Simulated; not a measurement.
Starting cell, TaAgO3 (space group R-3c):

```xyz
10
Lattice="2.7064 1.5626 4.5726 -2.7064 1.5626 4.5726 0.0000 -3.1251 4.5726" Properties=species:S:1:pos:R:3 pbc="T T T"
Ta     0.0000     0.0000     6.8589
Ta     0.0000     0.0000     0.0000
O      0.4036    -1.5626     5.7157
O      1.1514     1.1308     5.7157
O     -1.5550     0.4317     5.7157
O     -1.1514    -1.1308     8.0020
O     -0.4036     1.5626     8.0020
O      1.5550    -0.4317     8.0020
Ag     0.0000     0.0000    10.2883
Ag     0.0000     0.0000     3.4294
```

The atoms are displaced by Q × the pattern below (from a DFPT mode at Γ, largest move 1; Q in Å), at fixed cell.

```tsv
atom	x	y	z
Ta1	0.000	0.000	0.792
Ta2	0.000	0.000	0.792
O3	0.000	0.248	-0.737
O4	-0.215	-0.124	-0.737
O5	0.215	-0.124	-0.737
O6	-0.215	-0.124	-0.737
O7	0.000	0.248	-0.737
O8	0.215	-0.124	-0.737
Ag9	0.000	0.000	-1.000
Ag10	0.000	0.000	-1.000
```

All values below come from LDA (plane waves to 420 eV, PAW, scalar-relativistic). k mesh 8×8×8 (Γ-centred), Fermi-Dirac smearing 0.05 eV. Spin-orbit coupling is left out, though Ta is heavy. TaAgO3 is run without spin polarisation. TaAgO3 was relaxed with its symmetry unable to fall. The relaxation of TaAgO3 began in R3c and ended in this group.

At one point of the scan the forces (eV/Å) are:

| atom | Fx | Fy | Fz |
|---|---|---|---|
| Ta1 | 0.000 | 0.000 | 0.362 |
| Ta2 | 0.000 | 0.000 | 0.362 |
| O3 | 0.024 | -0.054 | -0.086 |
| O4 | 0.035 | 0.048 | -0.086 |
| O5 | -0.059 | 0.006 | -0.086 |
| O6 | 0.059 | 0.006 | -0.086 |
| O7 | -0.024 | -0.054 | -0.086 |
| O8 | -0.035 | 0.048 | -0.086 |
| Ag9 | 0.000 | 0.000 | -0.104 |
| Ag10 | 0.000 | 0.000 | -0.104 |

Problem. Which point is it?
A) Q = -0.047 Å
B) Q = -0.233 Å
C) Q = -0.093 Å
D) Q = -0.140 Å

Solution. C, Q = -0.093 Å

(For displaced atoms, the force is minus the slope of the energy, and its curvature is a force constant, which sets phonon frequencies.)
